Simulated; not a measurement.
YGe in space group Cmcm (No. 63; Ge on 4c, Y on 4c), PBE in a plane-wave PAW code, all energies at zero smearing, with the estimated change up to a 700 eV cutoff added, with one set of potentials and settings (totals compare only within such a set). Cell of 4 atoms (2 Ge, 2 Y): -16290.929 eV.

| element | reference phase | E (eV/atom) |
|---|---|---|
| Ge | Fd-3m, 2 atoms in the cell | -4294.9847 |
| Y | P6_3/mmc, 2 atoms in the cell | -3848.6668 |

Formation energy per atom, worked out: (-16290.929 − 2×(-4294.9847) − 2×(-3848.6668))/4 = -0.906 eV/atom (-87 kJ per mol of atoms), at 0 K, without zero-point energy or fitted corrections.

A made-up cell: these elements were put on the sites of a structure type; the Crystallography Open Database copy checked does not list it. Its standing as an ambient phase is unchecked. Symmetry was held in the PBE relaxation; whether a distortion lowers the energy is not shown. No spin polarisation was allowed. The volume moved by -16 % from the start of the relaxation. The references are the lowest solids computed at this level, not always the standard phases.

Potentials: the later of the program's two PAW sets.
